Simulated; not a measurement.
CaSe:
```cif
data_CaSe
_chemical_formula_sum 'Ca1 Se1'
_space_group_name_H-M_alt 'P 1'
_space_group_IT_number 1
_cell_length_a 4.09478
_cell_length_b 4.09478
_cell_length_c 4.09478
_cell_angle_alpha 60.000
_cell_angle_beta 60.000
_cell_angle_gamma 60.000
loop_
_space_group_symop_operation_xyz
  'x, y, z'
loop_
_atom_site_label
_atom_site_type_symbol
_atom_site_fract_x
_atom_site_fract_y
_atom_site_fract_z
_atom_site_occupancy
Ca1 Ca 0.00000 0.00000 0.00000 1
Se1 Se 0.50000 0.50000 0.50000 1
```

Relaxed with LDA.

### Question
Decompose the optical modes at the zone centre into irreducible representations, and say which are infrared and Raman allowed.

### Answer
Point group m-3m: Γ_opt = T1u. Infrared: T1u. Raman: none.

### Question
Assign frequencies (DFPT, DFT-LDA with PAW potentials; without the LO–TO term).

### Answer
T1u 192 cm⁻¹.

Space group Fm-3m (rock salt). The LDA relaxation kept the symmetry of its start; phonons on a q-mesh show no instability.

Potentials: the later of the program's two PAW sets.
